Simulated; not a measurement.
A generated cell, not matched to a known phase here, of BaMgTi₂O₆: P4mm (No. 99), tP10; a = b = 5.4793 Å, c = 4.2583 Å, α = β = γ = 90.00°; Ti 2c (0.000, 0.500, 0.551); Mg 1a (0.000, 0.000, 0.788); Ba 1b (0.500, 0.500, 0.077); O 2c (0.000, 0.500, 0.142); O 4d (0.246, 0.246, 0.634). Level of theory: PBEsol (plane waves to 420 eV, PAW, scalar-relativistic). Element references, the lowest calculated here: Ba (Im-3m), Mg (P6₃/mmc), Ti (P6₃/mmc), O (C2/m, ferromagnetic, forced by one molecule a cell; α-O2 is antiferromagnetic); gases are represented by their molecular solids.

Total energies (eV/atom, σ → 0; comparable only within this code, potentials and settings):

| phase | E (eV/atom) |
|---|---|
| BaMgTi2O6 (P4mm) | -1610.226 |
| Ba (Im-3m) | -5862.610 |
| Mg (P6₃/mmc) | -1912.052 |
| Ti (P6₃/mmc) | -2473.897 |
| O (C2/m) | -558.291 |
| MgO (Fm-3m) | -1237.936 |

Problem. What is the formation energy of this P4mm form of BaMgTi2O6 from the elements?

Solution. E_f = -1610.226 − [1 × (-5862.610) + 1 × (-1912.052) + 2 × (-2473.897) + 6 × (-558.291)] / 10 = -3.01 eV/atom (-30.1 eV per formula unit).

A lower structure of this composition may exist.

Static energies, no anion corrections, no zero-point energy. Values are rounded to 0.01 eV/atom. Not shown to be the ambient phase of their composition (a lower form may be missing, and a cell relaxed within its start's symmetry can be a saddle point): BaMgTi2O6 (P4mm). The compounds carry no spin polarisation.
